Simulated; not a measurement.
Input, command and steps of a relaxation.

```yaml
crystal:
  lattice:
    - [-2.3292432119, 3.5934622847, 4.127842554]
    - [2.3292432119, -3.5934622847, 4.127842554]
    - [2.3292432119, 3.5934622847, -4.127842554]
  atoms:
    - { symbol: Ca, position: [0.7927819871, 0.5427819871, 0.25] }
    - { symbol: Ca, position: [0.2072180129, 0.4572180129, 0.75] }
    - { symbol: Au, position: [0.2048936124, 0.1610716271, 0.0438219854] }
    - { symbol: Au, position: [0.6172496417, 0.1610716271, 0.4561780146] }
    - { symbol: Au, position: [0.7951063876, 0.8389283729, 0.9561780146] }
    - { symbol: Au, position: [0.3827503583, 0.8389283729, 0.5438219854] }
basis:
  ecutwfc: 420
kpoints:
  mp_grid: { grid: [10, 10, 10] }
hamiltonian:
  xc: pbesol
scf:
  occupations: { method: gaussian, width: 0.1 }
output:
  forces: true
  stress: true
  eigenvalues: true
relax:
  adjacent_minimum: "off"
  f_tol: 0.01
  max_steps: 30
  cell: { stress_tol: 0.1, fix: [volume] }
```

```bash
dft run input.yaml --threads 1 --pin off --max-ram 2560MiB --backend cpu --events-out ev --progress --plain --runs-dir out
```

Level of theory: DFT PBEsol, scalar-relativistic, plane waves, PAW.

The volume is held at 1.06 times that of the relaxed cell.

Of 5 frames 4 are shown, positions in Å and forces in eV/Å; the SCF threshold varies from step to step. Steps run on the plane waves of an earlier cell, with a Pulay correction in the pressure. The basis is chosen afresh for the last frame, the zero of the energies, and at times for earlier ones too; energy and pressure can step there, also at an unchanged geometry. Where two frames share a geometry here, they differ by under 2 meV/atom and 0.3 GPa.

```xyz
6
Lattice="-2.3292 3.5935 4.1278 2.3292 -3.5935 4.1278 2.3292 3.5935 -4.1278" Properties=species:S:1:pos:R:3:forces:R:3 pbc="T T T" step=1 free_energy_over_end_meV_per_atom=0.60 pressure_GPa=-4.02
Ca    0.0000    1.7967    4.4810    0.0000    0.0000   -0.0205
Ca    2.3292    1.7967   -0.3532    0.0000    0.0000    0.0205
Au    0.0000    0.3149    1.3298    0.0000    0.0031    0.0017
Au    0.0000    3.2785    1.3298    0.0000   -0.0031    0.0017
Au    2.3292    3.2785    2.7981    0.0000   -0.0031   -0.0017
Au    2.3292    0.3149    2.7981    0.0000    0.0031   -0.0017
6
Lattice="-2.3205 3.6223 4.1103 2.3205 -3.6223 4.1103 2.3205 3.6223 -4.1103" Properties=species:S:1:pos:R:3:forces:R:3 pbc="T T T" step=2 free_energy_over_end_meV_per_atom=0.09 pressure_GPa=-3.80
Ca    0.0000    1.8112    4.4616    0.0000    0.0000   -0.0300
Ca    2.3205    1.8112   -0.3513    0.0000    0.0000    0.0300
Au    0.0000    0.3218    1.3239    0.0000    0.0124   -0.0008
Au    0.0000    3.3005    1.3239    0.0000   -0.0124   -0.0008
Au    2.3205    3.3005    2.7864    0.0000   -0.0124    0.0008
Au    2.3205    0.3218    2.7864    0.0000    0.0124    0.0008
6
Lattice="-2.3203 3.6273 4.1052 2.3203 -3.6273 4.1052 2.3203 3.6273 -4.1052" Properties=species:S:1:pos:R:3:forces:R:3 pbc="T T T" step=3 free_energy_over_end_meV_per_atom=0.03 pressure_GPa=-3.72
Ca    0.0000    1.8136    4.4373    0.0000    0.0000    0.0151
Ca    2.3203    1.8136   -0.3322    0.0000    0.0000   -0.0151
Au    0.0000    0.3268    1.3223    0.0000   -0.0098    0.0025
Au    0.0000    3.3004    1.3223    0.0000    0.0098    0.0025
Au    2.3203    3.3004    2.7828    0.0000    0.0098   -0.0025
Au    2.3203    0.3268    2.7828    0.0000   -0.0098   -0.0025
6
Lattice="-2.3220 3.6263 4.1032 2.3220 -3.6263 4.1032 2.3220 3.6263 -4.1032" Properties=species:S:1:pos:R:3:forces:R:3 pbc="T T T" step=5 free_energy_over_end_meV_per_atom=0.00 pressure_GPa=-3.74
Ca    0.0000    1.8131    4.4401    0.0000    0.0000    0.0005
Ca    2.3220    1.8131   -0.3370    0.0000    0.0000   -0.0005
Au    0.0000    0.3248    1.3225    0.0000   -0.0006    0.0044
Au    0.0000    3.3015    1.3225    0.0000    0.0006    0.0044
Au    2.3220    3.3015    2.7806    0.0000    0.0006   -0.0044
Au    2.3220    0.3248    2.7806    0.0000   -0.0006   -0.0044
```

It took 4.3 min on 1 thread of Intel(R) Xeon(R) Platinum 8124M CPU @ 3.00GHz (Skylake/Cascade Lake), with other jobs on the host, peak memory 1.1 GiB.

Spin–orbit coupling is left out, which can shift energies with elements as heavy as these.